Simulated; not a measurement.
A run. Input:

Input:
```yaml
crystal:
  lattice:
    - [4.9061933989, 0.0, 0.0]
    - [-2.4530966994, 4.2488881193, 0.0]
    - [0.0, 0.0, 35.0]
  periodic: [true, true, false]
  atoms:
    - { symbol: Sn, position: [0.3333333333, 0.6666666667, 0.4882727495] }
    - { symbol: Sn, position: [0.6666666667, 0.3333333333, 0.5117272505] }
    - { symbol: H, position: [0.3333333333, 0.6666666667, 0.4386321763] }
    - { symbol: H, position: [0.6666666667, 0.3333333333, 0.5613678237] }
kpoints:
  mp_grid: { grid: [12, 12, 1] }
basis: { xc_grid: 2 }
hamiltonian:
  xc: pbe
  pseudopotentials: { kind: paw }
scf:
  occupations: { method: gaussian, width: 0.005 }
relax:
  f_tol: 0.005
  max_steps: 150
output:
  eigenvalues: true
  stress: true
  write_potential: true
  volumetric_format: []
```

Output (shortened):

```
WARN output.stress: scf.convergence.dr2_threshold = 2.5e-8 eV (the default of a walk held to its f_tol) is looser than the 4e-10 eV advised for a printed …
Relaxation: its limit of steps is 150 (relax.max_steps)
Pseudopotentials: kind: paw
Pseudopotential: Sn, paw, valence charge 14
Pseudopotential: H, paw, valence charge 1
Functional definition: PBE
Crystal: 4 atoms, lattice volume = 729.605 Å³
Basis set: ecut = 420 eV, 14283 PW (Γ), exchange–correlation on 72×72×480 points (8 copies of the dense FFT grid, shifted against one another)
Bands: 19, of which v1, the nominal top of the filled ones, is band 15 counted from 1 (14 counted from 0)
Symmetry: 12 space group operations
Space group: P-3m1 (ITA 164), of the structure as read, at distance tolerance 9.0e-5 Å
k-points: 19 of 144
Initial wavefunctions: pseudopotential atomic-orbital guess
Eigensolver: davidson
Functional: x = pbe(κ = 0.804, μ = 0.2195149727645171), c = pbe(β = 0.06672455060314922)
all-band conjugate gradients solve this SCF's bands
SCF 1 converged in 6 iterations: F = -12079.270727 eV  dr2 = 6.73e-9
relax step   1: F+E_penalty+E_count = -12079.27072664 eV  Δ(F+E_penalty+E_count) = +0.000e0 eV  max|allowed force component| = 3.363e-1 eV/Å  Δτ_max = 0.0000 Å  (6 SCF iters, dr2 threshold 6.25e-7 eV, accepted)
density extrapolation: transplant  |δρ|_rms = 1.195e-2 e/Å³  SAD shift = 1.499e-1 e/Å³
Crystal: 4 atoms, lattice volume = 729.605 Å³
Initial density: handed on by an earlier stage of this run
Initial wavefunctions: those handed on with the density
SCF 2 converged in 6 iterations: F = -12079.136379 eV  dr2 = 1.26e-7
relax step   2: F+E_penalty+E_count = -12079.13637907 eV  Δ(F+E_penalty+E_count) = +1.343e-1 eV  max|allowed force component| = 9.151e-1 eV/Å  Δτ_max = 0.1943 Å  (6 SCF iters, dr2 threshold 7.07e-6 eV, rejected (line search))
density extrapolation: transplant  |δρ|_rms = 1.199e-2 e/Å³  SAD shift = 1.091e-1 e/Å³
Crystal: 4 atoms, lattice volume = 729.605 Å³
SCF 3 converged in 6 iterations: F = -12079.281888 eV  dr2 = 8.38e-8
relax step   3: F+E_penalty+E_count = -12079.28188826 eV  Δ(F+E_penalty+E_count) = -1.116e-2 eV  max|allowed force component| = 1.091e-1 eV/Å  Δτ_max = 0.0543 Å  (6 SCF iters, dr2 threshold 1.00e-7 eV, accepted)
density extrapolation: transplant  |δρ|_rms = 1.192e-2 e/Å³  SAD shift = 9.024e-3 e/Å³
Crystal: 4 atoms, lattice volume = 729.605 Å³
SCF 4 converged in 5 iterations: F = -12079.282954 eV  dr2 = 2.37e-7
relax step   4: F+E_penalty+E_count = -12079.28295400 eV  Δ(F+E_penalty+E_count) = -1.066e-3 eV  max|allowed force component| = 3.930e-3 eV/Å  Δτ_max = 0.0114 Å  (5 SCF iters, dr2 threshold 7.44e-7 eV, accepted)
Crystal: 4 atoms, lattice volume = 729.605 Å³
SCF 5 converged in 3 iterations: F = -12079.282954 eV  dr2 = 4.65e-9
relax step   5: F+E_penalty+E_count = -12079.28295410 eV  Δ(F+E_penalty+E_count) = -1.038e-7 eV  max|allowed force component| = 3.791e-3 eV/Å  Δτ_max = 0.0000 Å  (3 SCF iters, accepted)
WARN: The output density's exchange-correlation potential varies sharply where the density is thin …
SCF converged after 3 iterations
Stability not checked: this state was not tested for a lower state beside it, because too few of the mixer's solves of this state at the end of the SCF gave a …
Free energy (F): -12079.282954 eV
Harris-Foulkes:  -12079.282954 eV  (|F-HF|=7.04e-8)
Internal energy: -12079.282906 eV  (E = F + TS)
E sigma→0 (E₀):  -12079.282930 eV
Entropy (-TS):   -0.000048 eV (-0.012 meV/atom)
Fermi energy:    -5.241178 eV
--- Per-component energies (eV) ---
  E_band       = -609.047561
  E_kinetic    = 397.592476
  E_local      = -32955.663585  (includes V_loc(G=0)·N_el)
  E_nonlocal   = -60.875720
  E_hartree    = 16469.712785
  E_xc         = -779.241328
  E_vxc        = -210.495147  (∫ρ·V_xc dr)
  E_paw        = -8278.046612  (= ΣΔE_a)
  E_vpaw       = -719.026597  (= ΣTr[D̂ρ^β])
  E_aug_tail   = -0.002257  (compensation charges beyond the density's cutoff)
  E_ewald      = 13127.241334
  E_smearing   = -0.000048  (= −TS)
  E_closure    =  0.000000  (closes the sum)
  Σ components = -12079.282954   (vs F -12079.282954, Δ=0.00e0)
--- Forces (eV/Å), atoms counted from 1 ---
  atom   1  Sn     0.00000000     0.00000000    -0.00149892
  atom   2  Sn     0.00000000     0.00000000     0.00149892
  atom   3  H      0.00000000     0.00000000    -0.00379085
  atom   4  H      0.00000000     0.00000000     0.00379085
  max |Σ_I F_I| component: 9.25e-18 eV/Å
--- 2D stress c σ (N/m, compression-positive) ---
       -1.173424       0.000000       0.000000
        0.000000      -1.173424       0.000000
        0.000000       0.000000       0.000000
  P = ½ c Tr σ = -1.1734 N/m
  The stress holds the Pulay correction. Without it, at fixed plane waves: P = -1.2004 N/m
  The stress includes an estimate of the error left by incomplete SCF convergence (largest component 0.0001 N/m; it does not cover the PAW one-centre terms).
--- Band table (eV; the first three rows and the last of 19) ---
  k-point 0: bands = ["-26.0747", "-26.0747", "-25.9927", "-25.9915", "-25.9915", "-25.8975", "-25.8224", "-25.8224", "-25.8181", "-25.8181", "-13.9525", "-10.2598", "-7.0277", "-5.2456", "-5.2416", "-5.2416", "-1.8594", "-1.8594", "-1.2107"]
  k-point 1: bands = ["-26.0801", "-26.0782", "-25.9952", "-25.9863", "-25.9856", "-25.8968", "-25.8300", "-25.8296", "-25.8108", "-25.8106", "-13.9046", "-10.2943", "-7.0408", "-6.0833", "-5.3419", "-4.4006", "-1.9187 (-1.9187°)", "-1.6741", "-1.1845"]
  k-point 2: bands = ["-26.0920", "-26.0857", "-26.0018", "-25.9746", "-25.9723", "-25.8951", "-25.8381", "-25.8357", "-25.8039", "-25.8023", "-13.7630", "-10.4131", "-7.0848", "-6.7972", "-5.5790", "-3.7843", "-1.8264", "-1.1960", "-1.1180"]
  k-point 18: bands = ["-26.1558", "-26.0497", "-26.0497", "-25.9266", "-25.9262", "-25.9262", "-25.8546", "-25.8214", "-25.8214", "-25.7626", "-12.1533", "-12.1533", "-7.4827", "-7.4827", "-7.2748", "-1.2327", "-1.2327", "-0.8689", "-0.2918"]
  ° read free of the cell's end (the report's vacuum.weakly_bound_levels)
  band table: 19 of 19 bands, residual norms ≤ 1.0e-3 eV
--- Relaxed structure (5 steps of the walk, 4 accepted, 0 SCFs on fresh bases) ---
  F+E_penalty+E_count = -12079.28295410 eV   max|allowed force component| = 3.791e-3 eV/Å
  cell:  # Å, volume = 729.6053 Å³
    - [4.906193398884458, -2.8867499397644374e-11, 0.0]
    - [-2.453096699417229, 4.248888119327894, 0.0]
    - [0.0, 0.0, 35.0]
  atoms:
    - { symbol: Sn, position: [0.3333333333333333, 0.6666666666666666, 0.48949710725948303] }
    - { symbol: Sn, position: [0.6666666666666666, 0.3333333333333333, 0.5105028927405169] }
    - { symbol: H, position: [0.3333333333333333, 0.6666666666666666, 0.4396927426544368] }
    - { symbol: H, position: [0.6666666666666666, 0.3333333333333333, 0.560307257345563] }
```

Cost: very roughly 100 core-seconds on shared cores.

This run is a variant of the relaxed cell: strain +4 % along x, +4 % along y, atoms relaxed.

The layer was typed in or built on a layer type; whether it exists free-standing was not checked. The strained cell keeps its size and symmetry.

Potentials: the later of the program's two PAW sets.

The program is a plane-wave DFT code.
